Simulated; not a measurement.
**Is this GaS₂ stable against decomposition?**

These are results of an electronic-structure code, DFT PBE, scalar-relativistic, plane waves, PAW, not measurements. Settings: cutoff 420 eV, Γ-centred meshes spaced at most about 0.3 Å⁻¹, and about 0.25 Å⁻¹ or finer for metals (2π included), Gaussian smearing. No spin polarisation.

Energies over the elements count from the elements' standard structures at the same level, with no fitted energy shifts.

All energies are static (0 K, no zero-point motion). In GaS2 p4/mmm an odd number of electrons in the primitive cell allows no gap without spin; a larger cell or a magnetic state could open one. The reference form of S is held partly by dispersion forces, which this level lacks.

The competitors are the elements and 2 reference phases of this chemical system (from databases or known types: Ga2S3, GaS), relaxed at the same level; other known phases may be missing.

The candidate was reached from: Te2Au type. The sheet is periodic along a and b; c holds vacuum.

```
Ga S
1.0
     2.58337    0.00000    0.00000
     0.00000    2.58337    0.00000
     0.00000    0.00000   34.30118
Ga S
1 2
Cartesian
  0.0000 0.0000 9.5000
  0.0000 0.0000 11.9933
  0.0000 0.0000 7.0067
```

The lowest competing mixture at this composition:

```
phase  space group             source  share of atoms  ΔE_f (eV/atom)
    S            -            element          0.1667         -0.0011
Ga2S3   Cc (No. 9)  Materials Project          0.8333          -0.671
```

The lowest database cell of S (-0.0011) lies slightly below the reference, hence the non-zero entry.

Question: What are the hull's energy here, the candidate's formation energy and its margin?

Answer: The hull lies at -0.559 eV/atom, the weighted sum of the last column. The candidate has 0.224 eV/atom, which is 0.78 eV/atom above it. The rivals are bulk phases, so the margin includes the cost of making a free sheet.
